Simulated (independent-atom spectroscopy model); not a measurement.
# Angle-resolved photoemission from 1.1 nm Rh on Si

Simulated: angle-resolved photoelectron peak ratio of a uniform film on a substrate, with effective attenuation lengths from TPP-2M inelastic mean free paths (nominal band gaps) corrected for elastic scattering by the single-scattering albedo, Dirac-Hartree-Slater cross sections, magic-angle geometry in the dipole approximation. Angles are from the surface normal. Film Rh (12.03 g/cm³) on Si (2.33 g/cm³), photon energy 1253.6 eV, peaks Rh 3d5/2 (film) and Si 2s (substrate).

Attenuation lengths: 1.02 nm for the film peak in the film, 1.16 nm for the substrate peak in the film and 2.33 nm in the substrate.

The ratio is R = R∞·[1 − exp(−d/(L_f cos θ))]/exp(−d/(L_s cos θ)), with L_f and L_s the first two lengths and R∞ = 5.934 the ratio of the bulk signals, which holds the third.

```
emission angle (°)  film/substrate ratio
                 0                  10.1
                10                  10.4
                20                  11.2
                30                  12.7
                40                  15.5
                45                  17.8
                50                  21.2
                55                  26.4
```
